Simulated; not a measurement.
## Formation energy of PaS in the WC-type structure

The computed numbers are results of r²SCAN, scalar-relativistic (collinear spin) in a plane-wave PAW code at 500 eV, 12×12×10 k-mesh, Gaussian smearing of 0.05 eV. The datasets are the program's generated set soft_2.

This is a trial structure: such lanthanide and actinide compounds mostly take the rock-salt structure.

It takes space group P-6m2 (No. 187, hexagonal). Conventional cell: a = 3.624 Å, b = 3.624 Å, c = 3.815 Å, α = 90.00°, β = 90.00°, γ = 120.00°. Pa (site symmetry -6m2) has 6 S at 2.83 Å as nearest neighbours. Around S (site symmetry -6m2) lie 6 Pa at 2.83 Å. (Neighbours are counted to 15 % beyond the shortest distance.)

The elements were computed in their standard states with the same datasets, cutoff and functional (metals past bismuth relaxed, though not below 94.5 % of their measured volumes, the rest of the way estimated from pressure and bulk modulus). The compound's run is ferromagnetic, with site spin moments Pa 0.20 μB. Absolute energies hang on the potentials; compare differences alone.

Energy of the relaxed cell (2 atoms, smearing extrapolated to zero): -14566.329 eV. Elements, in eV/atom: Pa -13657.573, S -905.816.

Task: What is the formation energy?

Result: [-14566.329 − (1 × -13657.573 + 1 × -905.816)] / 2 = -1.47 eV/atom, or -142 kJ per mole of atoms.

The value is for 0 K, without zero-point energy. Uncorrected semilocal values for oxides, chalcogenides and halides often miss by tenths of an eV an atom. A negative value shows stability against the elements alone, not against other compounds or structures.

No spin–orbit coupling, a notable omission for heavy elements. The run wasn't fully tested for a lower electronic state. Site moments are of spin, integrated over atomic spheres.

Timing: 5 of the runs behind this (inputs of 2 atoms) took 87 s to 2.4 min of wall time each (median 2.2 min), on 2 threads of Arm Neoverse V1. Launch command: `dft run input.yaml --threads 2 --pin off --max-ram 3072MiB --backend cpu --events-out ev --progress --plain --runs-dir out`. The hosts were shared, and the program was a development build.
